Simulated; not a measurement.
# Computed properties of SiO₂

SiO$_{2}$:
```xyz
12
Lattice="4.4509 2.4720 0.0000 -4.4509 2.4720 0.0000 -3.3404 0.0000 8.2010" Properties=species:S:1:pos:R:3 pbc="T T T"
Si    -3.8252     3.2289     2.5665
Si     0.4847     1.7151     5.6345
Si     2.1549     3.2289     1.5340
Si    -5.4954     1.7151     6.6670
O     -2.8173     1.9644     2.4811
O     -0.5231     2.9797     5.7199
O      1.1471     1.9644     1.6194
O     -4.4875     2.9797     6.5816
O     -2.5053     4.6577     6.1507
O     -0.8351     0.2864     2.0502
O      0.5553     1.2360     4.1005
O     -2.2255     1.2360     0.0000
```

Space group C2/c (No. 15); conventional cell a = 8.9019 Å, b = 4.9441 Å, c = 8.8552 Å, α = 90.00°, β = 112.16°, γ = 90.00°.

Method: PBEsol in a plane-wave PAW code. The cell and atoms are relaxed at this level. Other levels are named where they apply.

**Cell and energy**

```
Item                                                           Value
-----------------------------------------------------  -------------
Volume per atom                                             15.04 Å³
Density                                                   2.21 g/cm³
Formation energy from the elements (no fitted shifts)  -2.81 eV/atom
```

**Electronic structure**

```
Item                                                                               Value
--------------------------------------------  ------------------------------------------
Band gap                                                                5.68 eV (direct)
Valence-band maximum                                                                at Γ
Conduction-band minimum                                                             at Γ
Electron effective mass                                              0.55 mₑ (isotropic)
Hole effective mass, band 1 of 2 at the edge  3.6 along x, 2.2 along y, 2.4 along z (mₑ)
Hole effective mass, band 2 of 2 at the edge               1.9 along x, 2.5 along z (mₑ)
HSE06 gap on the PBEsol cell                                                     7.49 eV
```

**Mechanics**

```
Property                                                                                                                                                                                         Result
--------------------------------------------  ---------------------------------------------------------------------------------------------------------------------------------------------------------
Bulk modulus (Birch–Murnaghan fit)                                                                                                                                                             12.0 GPa
Pressure derivative B′                                                                                                                                                                              2.8
Elastic constants (relaxed ions, GPa)         C11 = 75.0, C22 = 76.1, C33 = 51.7, C12 = 1.9, C13 = 25.4, C23 = -38.8, C44 = 31.1, C55 = 32.7, C66 = 16.5, C15 = -8.3, C25 = -22.4, C35 = 7.4, C46 = 3.5
Mechanical stability                                                                                                                                             stable (all eigenvalues of C positive)
Hill bulk and shear moduli                                                                                                                                                            15.3 and 24.9 GPa
Young's modulus                                                                                                                                                                                48.4 GPa
Poisson's ratio                                                                                                                                                                                   -0.03
Debye temperature from the elastic constants                                                                                                                                                      438 K
```

**Dielectric response**

```
Item                                                                                Value
--------------------------------------------------------  -------------------------------
Electronic dielectric constant ε∞ (DFPT)                  2.25 (xx), 2.25 (yy), 2.25 (zz)
Static dielectric constant ε0 (ions relaxed, cell fixed)  4.24 (xx), 4.07 (yy), 4.03 (zz)
Born charges (a third of the trace)                          Si +3.36, O -1.72 to -1.66 e
```

**Phonons**

```
Quantity                                                             Value
--------------------------------------------------  ----------------------
Highest zone-centre frequency (without LO–TO term)               1231 cm⁻¹
Zone-centre stability                               no imaginary mode at Γ
```

The first step of the workflow began from a Materials Project structure, measured or hypothetical; the Crystallography Open Database files this formula in space group No. 15, but the cells were not matched. It is not the phase usual at ambient conditions (space group No. 92, 152, 154). The PBEsol relaxation kept the symmetry of its start. The references are the lowest solids computed at this level, not always the standard phases (solids in place of the gases).

Potentials: the later of the program's two PAW sets.
